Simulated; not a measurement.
The calculation used DFT PBE, scalar-relativistic, plane waves, PAW, and for the lanthanide a 4f-in-core norm-conserving potential. No spin polarisation.

A search for DySb2S3 relaxed 20 candidates briefly (structure types from databases with the species swapped and random cells on Wyckoff sites, of up to 6 atoms) and refined the best few.

The zero of energy is the elements' standard structures at the same level; no fitted shifts are applied.

Problem. Which structure came out lowest?

Solution. Space group Cmmm (No. 65), orthorhombic, a = 3.601 Å, b = 18.322 Å, c = 4.158 Å. Dy has 4 S at 2.75 Å, 4 S at 3.14 Å, 2 Dy at 3.60 Å and 4 Sb at 3.82 Å; Sb is surrounded by 4 S at 2.82 Å; S on a site of symmetry mmm has 4 Dy at 2.75 Å; S on a site of symmetry m2m is surrounded by 4 Sb at 2.82 Å and 2 Dy at 3.14 Å. It came from a cell built on the sites of a database cell of TlAg3Te2 (Cmmm). The next of the refined candidates lies 29 meV/atom higher. Its energy over the elements is −0.68 eV/atom, and it has no gap on the mesh. Its phonons weren't computed.

```
CELL_PARAMETERS angstrom
1.80057 -9.16096 0.00000
1.80057 9.16096 0.00000
0.00000 0.00000 4.15831
ATOMIC_POSITIONS crystal
Dy 0.00000 0.00000 0.00000
Sb 0.17509 0.82491 0.50000
Sb 0.82491 0.17509 0.50000
S 0.50000 0.50000 0.50000
S 0.35929 0.64071 0.00000
S 0.64071 0.35929 0.00000
```

It is the lowest that this search found, not a proven ground state; larger cells weren't tried, and a mixture of other phases may lie lower. These runs have no spin–orbit coupling, which can matter for Sb. An odd number of valence electrons (the lanthanide is held trivalent, its 4f shell in the core) allows no gap without spin; another valence of the lanthanide, a larger cell or a magnetic state could open one. The reference form of S is held partly by dispersion forces, which this level lacks. The runs of the search kept here took about 140 CPU minutes on Arm Neoverse V2, a shared host. Some types were kept out of the candidates beforehand, so the set may lack a known form.

The lanthanide is trivalent by construction, without f bands, f moments or other valences. The reference runs of the other elements, and any phases without the lanthanide, used 420 eV, which shifts energies against them by under 10 meV/atom. The lanthanide's reference is the lowest of its hcp, dhcp and fcc cells.
